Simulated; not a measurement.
**VPt: course of a relaxation**

Computed with an electronic-structure code, DFT PBEsol, scalar-relativistic, plane waves, PAW. (420 eV cutoff, 16×16×12 k-mesh, Gaussian smearing of 0.10 eV, no spin polarisation)

What was changed: biaxial strain in the a-b plane, c and atoms relaxed: -6.0 %.

Spin–orbit coupling is left out, which can shift energies with elements as heavy as these.

Input:

```yaml
crystal:
  lattice:
    - [2.5106576339, 0.0, 0.0]
    - [0.0, 2.5106576339, 0.0]
    - [0.0, 0.0, 4.0010295831]
  atoms:
    - { symbol: V, position: [0.5, 0.5, 0.5] }
    - { symbol: Pt, position: [0.0, 0.0, 0.0] }
basis:
  ecutwfc: 420
kpoints:
  mp_grid: { grid: [16, 16, 12] }
hamiltonian:
  xc: pbesol
scf:
  occupations: { method: gaussian, width: 0.1 }
output:
  forces: true
  stress: true
  eigenvalues: true
relax:
  adjacent_minimum: "off"
  f_tol: 0.008
  max_steps: 40
  cell: { stress_tol: 0.015, fix: [a, b, gamma] }
```

F is the free energy. Steps run on the plane waves of an earlier cell, but the last one, and at times one on the way, on a freshly chosen basis, so a repeated geometry can differ a little in energy. The held parts of the cell keep their stress, so P needn't end at zero.

Steps:

```
step F − F(1) (eV) largest force component (eV/Å) V (Å³/atom) P (GPa)
   1         0.0000                           0.000       12.610    32.62
   2        -0.0033                           0.000       12.808    27.32
   3        -0.0045                           0.000       12.745    28.95
   4        -0.0045                           0.000       12.743    29.01
   5        -0.0046                           0.000       12.743    29.01
```

Relaxed structure:

```xyz
2
Lattice="2.5107 0.0000 0.0000 0.0000 2.5107 0.0000 0.0000 0.0000 4.0431" Properties=species:S:1:pos:R:3 pbc="T T T"
V     1.2553    1.2553    2.0215
Pt    0.0000    0.0000    0.0000
```

The structure is tetragonal, space group P4/mmm (No. 123). The conventional cell has a = 2.511 Å, b = 2.511 Å, c = 4.043 Å, α = 90.00°, β = 90.00°, γ = 90.00°. V (site symmetry 4/mmm) is surrounded by 4 V at 2.51 Å and 8 Pt at 2.69 Å. Pt (site symmetry 4/mmm) is surrounded by 4 Pt at 2.51 Å and 8 V at 2.69 Å.

The run converged. The run took about 14 core-seconds.